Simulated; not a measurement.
An unnamed-code run. Input:

Unnamed-code input:
```yaml
crystal:
  lattice:
    - [5.0079601753, 0.0, 0.0]
    - [0.0, 5.0079601753, 0.0]
    - [0.0, 0.0, 5.0079601753]
  atoms:
    - { symbol: La, position: [0.0, 0.0, 0.0] }
    - { symbol: Bi, position: [0.5, 0.0, 0.5] }
    - { symbol: Bi, position: [0.0, 0.5, 0.5] }
    - { symbol: Bi, position: [0.5, 0.5, 0.0] }
kpoints:
  mp_grid: { grid: [8, 8, 8] }
hamiltonian:
  xc: r2scan
  pseudopotentials: { kind: paw }
scf:
  occupations: { method: gaussian, width: 0.1 }
relax:
  f_tol: 0.01
  max_steps: 60
  cell: { stress_tol: 0.008 }
output: { eigenvalues: true }
```

Output (shortened):

```
Relaxation: its limit of steps is 60 (relax.max_steps)
Pseudopotentials: kind: paw
Pseudopotential: La, paw, valence charge 11
Pseudopotential: Bi, paw, valence charge 15
Functional definition: r2SCAN
Crystal: 4 atoms, lattice volume = 125.598 Å³
Basis set: ecut = 500 eV, 3191 PW (Γ), exchange–correlation on 160×160×160 points (64 copies of the dense FFT grid, shifted against one another)
Bands: 34, of which v1, the nominal top of the filled ones, is band 28 counted from 1 (27 counted from 0)
Symmetry: 48 space group operations
Space group: Pm-3m (ITA 221), of the structure as read, at distance tolerance 5.0e-5 Å
k-points: 35 of 512
PAW frozen core: La, regenerated for the run's functional
PAW frozen core: Bi, regenerated for the run's functional
Initial wavefunctions: pseudopotential atomic-orbital guess
Eigensolver: davidson
Functional: x = r2scan, c = r2scan; τ floored in thin density (d = 2e-4 eV/Å³)
all-band conjugate gradients solve this SCF's bands
SCF 1 converged in 8 iterations: F = -43500.268789 eV  dr2 = 4.30e-9
relax step   1: F+E_penalty+E_count = -43500.26878859 eV  Δ(F+E_penalty+E_count) = +0.000e0 eV  max|allowed force component| = 0.0 eV/Å  Δτ_max = 0.0000 Å  P = +0.057 GPa  Ω = 125.598 Å³  (8 SCF iters, dr2 threshold 1.00e-7 eV, accepted)
density extrapolation: transplant  |δρ|_rms = 1.580e-2 e/Å³  SAD shift = 1.058e-3 e/Å³
Crystal: 4 atoms, lattice volume = 125.790 Å³
Initial density: handed on by an earlier stage of this run
Initial wavefunctions: those handed on with the density
SCF 2 converged in 6 iterations: F = -43500.268772 eV  dr2 = 5.89e-10
relax step   2: F+E_penalty+E_count = -43500.26877239 eV  Δ(F+E_penalty+E_count) = +1.619e-5 eV  max|allowed force component| = 0.0 eV/Å  Δτ_max = 0.0000 Å  P = -0.029 GPa  Ω = 125.790 Å³  energy of the carried Pulay correction = -3.303e-5 eV  (6 SCF iters, …
density extrapolation: transplant  |δρ|_rms = 1.578e-2 e/Å³  SAD shift = 3.547e-4 e/Å³
Crystal: 4 atoms, lattice volume = 125.726 Å³
SCF 3 converged in 5 iterations: F = -43500.268789 eV  dr2 = 1.46e-9
relax step   3: F+E_penalty+E_count = -43500.26878926 eV  Δ(F+E_penalty+E_count) = -1.687e-5 eV  max|allowed force component| = 0.0 eV/Å  Δτ_max = 0.0000 Å  P =  0.000 GPa  Ω = 125.726 Å³  energy of the carried Pulay correction = -2.195e-5 eV  (5 SCF iters, …
Crystal: 4 atoms, lattice volume = 125.726 Å³
Initial wavefunctions: pseudopotential atomic-orbital guess (no wavefunctions were taken with the density)
SCF 4 converged in 5 iterations: F = -43500.268821 eV  dr2 = 5.77e-13
relax step   4: F+E_penalty+E_count = -43500.26882100 eV  Δ(F+E_penalty+E_count) = -3.173e-5 eV  max|allowed force component| = 0.0 eV/Å  Δτ_max = 0.0000 Å  P = +0.000 GPa  Ω = 125.726 Å³  stress off target by 9.84e-5 GPa  SCF on the basis re-selected at this …
SCF converged after 5 iterations
Stability not checked: this state was not tested for a lower state beside it, because too few of the mixer's solves of this state at the end of the SCF gave a …
Free energy (F): -43500.268821 eV
Harris-Foulkes:  -43500.268821 eV  (|F-HF|=1.46e-11)
Internal energy: -43500.257113 eV  (E = F + TS)
E sigma→0 (E₀):  -43500.262967 eV
Entropy (-TS):   -0.011708 eV (-2.927 meV/atom)
Fermi energy:    12.176964 eV
--- Per-component energies (eV) ---
  E_band       = -295.974079
  E_kinetic    = 1096.130328
  E_local      = -4594.855266  (includes V_loc(G=0)·N_el)
  E_nonlocal   = 1777.048840
  E_hartree    = 1483.134480
  E_xc         = -554.053401
  E_vxc        = -629.163444  (∫ρ·V_xc dr)
  E_paw        = -37505.450263  (= ΣΔE_a)
  E_vpaw       = -952.120709  (= ΣTr[D̂ρ^β])
  E_aug_tail   = -0.000818  (compensation charges beyond the density's cutoff)
  E_vtau       = 40.718034  (kinetic-family band-sum trace: ∫τ·v_τ [+ j·A + Jᵃ·Aᵃ] dr)
  E_ewald      = -5204.906167
  E_core_change = 2.695154  (= ΣΔE_core)
  E_smearing   = -0.011708  (= −TS)
  E_closure    = 0.000000  (closes the sum)
  Σ components = -43500.268821   (vs F -43500.268821, Δ=0.00e0)
--- Forces (eV/Å), atoms counted from 1 ---
  atom   1  La     0.00000000     0.00000000     0.00000000
  atom   2  Bi     0.00000000     0.00000000     0.00000000
  atom   3  Bi     0.00000000     0.00000000     0.00000000
  atom   4  Bi     0.00000000     0.00000000     0.00000000
  max |Σ_I F_I| component: 0.0 eV/Å
--- Stress (GPa, compression-positive) ---
        0.000098       0.000000       0.000000
        0.000000       0.000098       0.000000
        0.000000       0.000000       0.000098
  P = ⅓ Tr σ = 0.0001 GPa (0.001 kbar)
  The stress holds the Pulay correction. Without it, at fixed plane waves, as pw.x and ABINIT print it: P = -0.0273 GPa
  The stress includes an estimate of the error left by incomplete SCF convergence (largest component 0.0000 GPa).
--- Band table (eV; the first three rows and the last of 35) ---
  k-point 0: bands = ["-22.3148", "-11.4698", "-11.4623", "-11.4623", "-11.4623", "-11.3459", "-11.3459", "-11.3105", "-11.3105", "-11.2905", "-11.2905", "-11.2905", "-11.2377", "-11.2377", "-11.2377", "-11.1831", "-5.6279", "-5.6279", "-5.6279", "-1.1747", …
  k-point 1: bands = ["-22.3144", "-11.4659", "-11.4615", "-11.4543", "-11.4543", "-11.3499", "-11.3455", "-11.3102", "-11.3063", "-11.2915", "-11.2915", "-11.2913", "-11.2464", "-11.2464", "-11.2377", "-11.1872", "-5.6474", "-5.6235", "-5.6235", "-1.0709", …
  k-point 2: bands = ["-22.3135", "-11.4595", "-11.4551", "-11.4313", "-11.4313", "-11.3608", "-11.3446", "-11.3095", "-11.2948", "-11.2948", "-11.2945", "-11.2933", "-11.2701", "-11.2701", "-11.2377", "-11.1986", "-5.6930", "-5.6127", "-5.6127", "-0.7768", …
  k-point 34: bands = ["-22.3092", "-11.4216", "-11.4216", "-11.4216", "-11.3734", "-11.3734", "-11.3734", "-11.3428", "-11.3412", "-11.3412", "-11.3412", "-11.2699", "-11.2699", "-11.2116", "-11.2116", "-11.2116", "-5.6805", "-5.6805", "-5.6805", "1.0395", …
  band table: 34 of 34 bands, residual norms ≤ 1.0e-3 eV
--- Relaxed structure (3 steps of the walk, 3 accepted, 1 SCFs on fresh bases) ---
  F+E_penalty+E_count = -43500.26882100 eV   max|allowed force component| = 0.0 eV/Å   (the final SCF, on the basis selected at the relaxed cell)
to start a new deck from the relaxed geometry:
  cell:  # Å, volume = 125.7258 Å³
    - [5.00965805595807, 0.0, 0.0]
    - [0.0, 5.00965805595807, 0.0]
    - [0.0, 0.0, 5.00965805595807]
  atoms:
    - { symbol: La, position: [0.0, 0.0, 0.0] }
    - { symbol: Bi, position: [0.5, 0.0, 0.5] }
    - { symbol: Bi, position: [0.0, 0.5, 0.5] }
    - { symbol: Bi, position: [0.5, 0.5, 0.0] }
```

Cost: around 90 core-seconds (rough) on shared cores.

The workflow started from a Materials Project entry (that database holds measured and hypothetical structures alike); the Crystallography Open Database copy checked does not list it. With La and Bi taken as one species the cell has the higher symmetry Fm-3m, so it may be an ordered model of a mixed-site phase. Its standing as an ambient phase is unchecked. The cell was relaxed with r²SCAN under the symmetry of its start; its stability against distortions is not shown here. Scalar-relativistic: spin–orbit coupling is off unless named, which matters more the heavier the elements.

Potentials: the later of the program's two PAW sets.

The unnamed code is a plane-wave DFT program.
